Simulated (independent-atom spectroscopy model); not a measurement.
FeSiCu₂S₄: neutron scattering length density

Material: FeSiCu₂S₄, density 3.893 g/cm³ (from a DFT-relaxed cell). Computed from tabulated neutron scattering lengths and cross sections; absorption goes as the wavelength, and magnetic scattering is left out.

Wavelength 4.75 Å.

```
Scattering length density                                : 2.79 × 10⁻⁶ Å⁻²
Critical q                                               : 0.0118 Å⁻¹
Absorption coefficient                                   : 0.227 cm⁻¹
Incoherent coefficient                                   : 0.0106 cm⁻¹
N × coherent cross section (no crystal structure)        : 0.224 cm⁻¹
1/e length, absorption and incoherent                    : 42.2 mm
X-ray scattering length density at Cu Kα (rₑNΣf₁, Henke) : 30.9 × 10⁻⁶ Å⁻²
```
